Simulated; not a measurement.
**CmAs in the rocksalt structure**

Method: PBE with spin–orbit coupling; two-component spinors; PAW, 420 eV, Γ-centred 10×10×10 mesh, 0.05 eV Gaussian smearing. The datasets are the program's generated set soft_2.

```
Cm As
1.0
     0.00000    2.96473    2.96473
     2.96473    0.00000    2.96473
     2.96473    2.96473    0.00000
Cm As
1 1
Direct
  0.50000 0.50000 0.50000
  0.00000 0.00000 0.00000
```

The start was a prototype's sites filled with these elements; the Crystallography Open Database holds the compound in this structure.

Starting moments: Cm 7.0 μB on each such atom, all parallel. Spin axis [001] (Cartesian).

The run ends ferromagnetic, with site spin moments Cm 5.83 μB.

The pressure at this geometry is -1.2 GPa.

Problem. Which orbitals carry the states at the Fermi level, and how many states are there?

Solution. Within 0.1 eV of it: Cm 6d 45 %, As 4p 32 %, Cm 5f 21 % (shares among the projected shells). The Fermi level sits on a steep edge: the density of states is 0.1, 0.3 and 0.5 states/eV per cell at −0.1, 0 and +0.1 eV.

Density of states (tetrahedra, averaged over 0.3 eV; states/eV per cell of 2 atoms; energy in eV from the Fermi level):

| E (eV) | DOS |
| --- | --- |
| -4.90 | 0.0 |
| -4.60 | 0.2 |
| -4.30 | 0.7 |
| -4.00 | 1.3 |
| -3.70 | 1.9 |
| -3.40 | 4.2 |
| -3.10 | 7.3 |
| -2.80 | 5.5 |
| -2.50 | 5.8 |
| -2.20 | 4.7 |
| -1.90 | 4.9 |
| -1.60 | 3.3 |
| -1.30 | 1.7 |
| -1.00 | 0.8 |
| -0.70 | 0.5 |
| -0.40 | 0.3 |
| -0.10 | 0.2 |
| 0.20 | 0.7 |
| 0.50 | 4.3 |
| 0.80 | 5.5 |
| 1.10 | 5.7 |
| 1.40 | 5.4 |
| 1.70 | 3.5 |
| 2.00 | 1.2 |

Formal charges Cm³⁺, As³⁻ leave Cm³⁺ with an open 5f⁷ shell. The run still finds no gap: within 0.1 eV of the Fermi level the projected states are 45 % Cm 6d, 32 % As 4p, 21 % Cm 5f.

Of the 7.13 f electrons on Cm, 3.90 have j = 5/2 and 3.23 have j = 7/2, a share of 55 % in j = 5/2. Without spin–orbit coupling the share would be 6/14 = 43 %, in the jj limit 84 %, so the shell stands 29 % of the way to jj coupling; exchange, which aligns spins across both levels, holds it back.

Hund's first rule gives Cm³⁺ with 7 f electrons 7 unpaired spins, a spin moment of 7 μB; the run has 5.83 μB on Cm (Gaussian weights of 0.5 Å) and 7.13 f electrons on orthogonalised orbitals. The shortfall comes from mixing of f with neighbours' states, from spin–orbit coupling, which mixes the spin channels, and from the narrow weights.

Without a U the 5f levels of Cm lie too near the Fermi level, so their share of the states there, and what hangs on it, is overstated. Site moments are of spin, integrated over Gaussian weights of 0.5 Å, which gives about a tenth less on f atoms than spheres do.

A lower state of the open shells can't be excluded.

On the Cm 5f shell the spin moment is 6.45 μB and the orbital moment 0.21 μB, parallel to it, 6.66 μB net (projected on atomic orbitals, along the moments' axis).

Of two timed runs behind this (inputs of 2 atoms), the shorter needed 12 s of wall time and the longer 50 s, on 2 threads (processor not recorded). Among them: PBE single point with spin-orbit coupling, 50 s. Launch command: `dft run input.yaml --threads 2 --pin off --max-ram 2662MiB --backend cpu --events-out ev --progress --plain --runs-dir out`. The program was a development build.
